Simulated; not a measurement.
An input:

Input:
```yaml
crystal:
  lattice:
    - [0.0, 3.2750325383, 3.2750325383]
    - [3.2750325383, 0.0, 3.2750325383]
    - [3.2750325383, 3.2750325383, 0.0]
  atoms:
    - { symbol: K, position: [0.0, 0.0, 0.0] }
    - { symbol: Br, position: [0.5, 0.5, 0.5] }
kpoints:
  mp_grid: { grid: [7, 7, 7] }
  band_path:
    path:
      - [[0.0, 0.0, 0.0], [0.5, 0.0, 0.5], [0.625, 0.25, 0.625]]  # Γ-X-U
      - [[0.375, 0.375, 0.75], [0.0, 0.0, 0.0], [0.5, 0.5, 0.5], [0.5, 0.25, 0.75], [0.5, 0.0, 0.5]]  # K-Γ-L-W-X
      - [VBM, CBM]
    npoints: 18
basis: { xc_grid: 2 }
hamiltonian:
  xc: pbesol
  pseudopotentials: { kind: paw }
scf:
  n_extra_bands: 8
  convergence: { dr2_threshold: 0.0000000001 }
  occupations: { method: fixed }
checkpoint: { write: static.run }
output:
  forces: true
  stress: true
  eigenvalues: true
  cutoff_correction: 700 eV
  dos:
    e_range: [-15.0, 12.0]
    de: 0.05
    nscf_kmesh: { grid: [11, 11, 11] }
    projected: { site_lists: { cell: [Br, K] } }
```

**Question.** How many symmetry operations and irreducible k-points will the run report?

**Answer.** 48 operations, 20 of 343 k-points.

**Question.** With a cutoff of 420 eV, how many plane waves at Γ?

**Answer.** 1363.

It took around 7 core-seconds (rough) on shared server cores.

Space group Fm-3m (rock salt). Symmetry was held in the PBEsol relaxation.

Potentials: the later of the program's two PAW sets.

The program is a plane-wave DFT code.
